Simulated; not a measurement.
Sb:
```xyz
2
Lattice="2.1709 1.2533 3.8692 -2.1709 1.2533 3.8692 0.0000 -2.5067 3.8692" Properties=species:S:1:pos:R:3 pbc="T T T"
Sb     0.0000     0.0000     2.6853
Sb     0.0000     0.0000     8.9222
```

Relaxed with r²SCAN. Special points in fractions of this cell's reciprocal vectors: Γ (0.000, 0.000, 0.000); T (0.500, 0.500, 0.500); H2 (0.763, 0.237, 0.500); H0 (0.500, -0.237, 0.237); L (0.500, 0.000, 0.000); S0 (0.368, -0.368, 0.000); S2 (0.632, 0.000, 0.368); F (0.500, 0.000, 0.500).

Question: List the band energies nearest the Fermi level at these points for plane-wave PAW r²SCAN.

Answer: In eV from the Fermi level; about four levels below and three above (degenerate sets whole), none deeper than 8.9 eV; points with the same levels are listed once.

```csv
k,below,above
Γ,-5.20 -2.37 -2.05 -2.05,1.80 2.50 2.50
T,-1.60 -1.60 -0.50,0.16 0.16 1.18
H2,-5.18 -4.97 -1.13,0.73 4.64 4.74
L,-2.35 -2.27 -0.49 -0.22,0.21 0.60 7.74
S0,-5.46 -3.37 -3.14,2.70 3.00 4.45
F,-8.48 -5.53 -3.95 -3.86,1.60 4.77 5.64
```

Space group R-3m (A7 (α-As type)). Symmetry was held in the r²SCAN relaxation. The Fermi level of a semimetal is unsure by some 0.05 eV on such meshes. Scalar-relativistic: spin–orbit coupling is off unless named, which matters more the heavier the elements.

Potentials: the later of the program's two PAW sets.
